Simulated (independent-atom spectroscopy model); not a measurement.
Simulated microprobe data: single-scattering Monte Carlo (8000 tracks, Dirac elastic cross sections, Joy-Luo stopping), k-ratios against notional pure-element standards, absorption on the way out, no fluorescence or Coster-Kronig feeding. H to Be give no line.

Q: At 10 keV and take-off angle 40° a compound of density 5.267 g/cm³ gives the k-ratios Y Lα 0.428, Si Kα 0.251, Rh Lα 0.234. It holds only these elements. What is its simplest formula?

A: The composition follows by iterating the matrix correction: Y₂Si₃Rh, with mass fractions Y 48.7 %, Si 23.1 %, Rh 28.2 %. The matrix corrections, mass fraction over k-ratio, are Y 1.14, Si 0.92, Rh 1.20; the escaping fractions of the generated X-rays are Y 0.83, Si 0.87, Rh 0.84.

Run: 0.55 s of CPU time on 1 thread of Intel(R) Xeon(R) Processor @ 2.60GHz (shared host), peak memory 0.87 GiB. The time includes the standards where they had not yet been cached.
